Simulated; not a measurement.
**Y4CdPt: field gradients at two levels of theory**

Cell: a computed structure from the Materials Project (it need not be an observed phase), taken as it stands.

```cif
data_Y4CdPt
_symmetry_space_group_name_H-M 'F-43m'
_symmetry_Int_Tables_number 216
_cell_length_a 13.7162
_cell_length_b 13.7162
_cell_length_c 13.7162
_cell_angle_alpha 90.000
_cell_angle_beta 90.000
_cell_angle_gamma 90.000
loop_
_atom_site_label
_atom_site_type_symbol
_atom_site_symmetry_multiplicity
_atom_site_Wyckoff_symbol
_atom_site_fract_x
_atom_site_fract_y
_atom_site_fract_z
Y1 Y 16 e 0.1023 0.6023 0.3977
Y5 Y 24 g 0.7500 0.4401 0.7500
Y11 Y 24 f 0.5000 0.3136 0.5000
Cd Cd 16 e 0.3312 0.8312 0.1688
Pt Pt 16 e 0.8931 0.3931 0.6069
```

One atom of each set is listed; the run and its k-mesh use a cell of 24 atoms with edges of 9.70, 9.70, 9.70 Å.

First run. Computed with an electronic-structure code: DFT, PBE, plane waves and PAW, scalar-relativistic, 420 eV cutoff, Γ-centred 4×4×4 k-points, Fermi–Dirac smearing 0.05 eV.

```
site  V_zz (10²¹ V/m²)     η
  Y1             -0.15  0.00
  Y5             -7.72  0.11
 Y11              1.34  0.18
  Cd              2.56  0.00
  Pt              33.2  0.00
```

Second run. The same atoms and settings, except that the functional is LDA.

(1) Given the first result, estimate the second.

Answers

(1) 

```tsv
site	V_zz	η	change of V_zz
Y1	-0.057	0.00	+0.09
Y5	-8.18	0.12	-0.46
Y11	1.30	0.30	-0.04
Cd	2.52	0.00	-0.04
Pt	32.3	0.00	-0.92
```

The largest change of V_zz is on Pt, from 33.2 to 32.3. In per cent, |V_zz| changes by +6 on Y, -1 on Cd, -3 on Pt (all sites that start above 2).

With no gap above 0.1 eV, as in a metal, the gradients can converge slowly in k. Spin–orbit coupling is left out, which by the program's warning shifts gradients at and beside heavy atoms such as Pt by some per cent, and by up to a factor of two.
For the second run: At this cell the principal stresses reach 5 GPa in size with LDA, which can matter for small gradients.

Timing: of two timed runs behind this (inputs of 24 atoms), the shorter took 2.4 min of wall time and the longer 2.5 min, on 2 threads of Arm Neoverse N1. Launch command: `dft run input.yaml --threads 2 --pin off --max-ram 5120MiB --backend cpu --events-out ev --progress --plain --runs-dir out`. The hosts were shared with other jobs. The program was a development build.
